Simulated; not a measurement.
# Ga$_{2}$S$_{3}$ single point

The input, for the program (plane waves, PAW):

```yaml
crystal:
  lattice:
    - [-0.03378683, 6.32880248, -0.04663589]
    - [5.52469708, -3.19374228, 0.06567132]
    - [3.55820346, 0.02461064, -5.8603355]
  atoms:
    - { symbol: Ga, position: [0.419074, 0.058127, 0.84739] }
    - { symbol: Ga, position: [0.680892, 0.11094, 0.360928] }
    - { symbol: Ga, position: [0.1247, 0.424039, 0.907513] }
    - { symbol: Ga, position: [0.237305, 0.428905, 0.38983] }
    - { symbol: S, position: [0.092876, 0.062513, 0.943764] }
    - { symbol: S, position: [0.846469, 0.91242, 0.544583] }
    - { symbol: S, position: [0.248344, 0.67083, 0.531901] }
    - { symbol: S, position: [0.445904, 0.650875, 0.009751] }
    - { symbol: S, position: [0.769108, 0.366892, 0.975178] }
    - { symbol: S, position: [0.545553, 0.379743, 0.481116] }
kpoints:
  mp_grid: { grid: [4, 4, 3], shift: [0.0, 0.5, 0.5] }
magnetization:
  spin_polarized: false
scf:
  occupations: { method: fermi_dirac }
  lower_state_search: "off"
  max_iter: 200
hamiltonian:
  pseudopotentials: { kind: paw }
  xc: pbesol
basis:
  ecutwfc: 420
  fft_grid_basis: typed
output:
  forces: true
  stress: true
  eigenvalues: true
  populations: true
  elf: true
  write_potential: true
  volumetric_format: npy
  dos:
    e_range: [-12, 8]
    de: 0.05
    projected: { site_lists: { Ga: [Ga], S: [S] } }
checkpoint:
  read: saved_state
```

The saved state is an earlier solution for the same cell, perhaps on another mesh. 

Excerpt of what it printed:

```
Pseudopotentials: kind: paw
Pseudopotential: Ga, paw, valence charge 13, recommended cutoff 420 eV (normal), Ga.paw
Pseudopotential: S, paw, valence charge 6, recommended cutoff 420 eV (normal), S.paw
Functional definition: PBEsol
  exchange = pbesol_x
  correlation = pbesol_c
Crystal: 10 atoms, lattice volume = 205.215 Å³
Basis set: ecut = 420 eV, 4033 PW (Γ), exchange–correlation on 90×90×96 points (8 copies of the dense FFT grid, shifted against one another)
Bands: 54, of which v1, the nominal top of the filled ones, is band 44 counted from 1 (43 counted from 0)
Symmetry: 1 space group operations
Space group: P1 (ITA 1), of the structure as read, at distance tolerance 5.9e-5 Å
k-points: 24 of 48 (time reversal used)
Initial density: read from a saved state, or passed on in memory by an earlier SCF of this step, an earlier step, the calling program or the single point that the run made first
Functional: x = pbesol(κ = 0.804, μ = 0.1235), c = pbesol(β = 0.046)
SCF iter   1: F=—  Δρ=4.91e-4  dr2=5.51e-4
SCF iter   2: F=—  Δρ=2.52e-4  dr2=1.14e-4
SCF iter   3: F=—  Δρ=6.00e-5  dr2=7.74e-6
SCF iter   4: F=—  Δρ=1.93e-5  dr2=7.59e-7
SCF iter   5: F=—  Δρ=9.14e-6  dr2=1.53e-7
SCF iter   6: F=-20285.7052 eV  Δρ=3.19e-6  dr2=2.02e-8
Free energy (F): -20285.7052 eV
Harris-Foulkes:  -20285.7052 eV  (|F-HF|=2.77e-8)
Internal energy: -20285.7048 eV  (E = F + TS)
E sigma→0 (E₀):  -20285.7050 eV
Entropy (-TS):   -0.0004 eV (-0.041 meV/atom)
Fermi energy:    6.8944 eV
--- Stress (GPa, compression-positive) ---
        3.1232       0.8739      -1.8234
        0.8739       9.3800      -0.2933
       -1.8234      -0.2933       6.7401
  P = ⅓ Tr σ = 6.4144 GPa (64.144 kbar)
--- Löwdin populations: 10 sites ---
  site symbol       q [e]
     0     Ga     12.7002
     1     Ga     12.7573
     2     Ga     12.7583
     3     Ga     12.7399
     4      S      6.2407
     5      S      6.1314
     6      S      6.1074
     7      S      5.9649
     8      S      6.0659
     9      S      6.0796
  spilling = 0.0052 (of n_electrons = 88.0000)
```

Origin: a known structure type with other elements, at an estimated volume, so it need not be a known compound. Caveats: atoms or cell far from equilibrium.

Run time: the run behind this (10 atoms in its input) took 26 s of wall time on one thread (processor not recorded). The program was a development build.
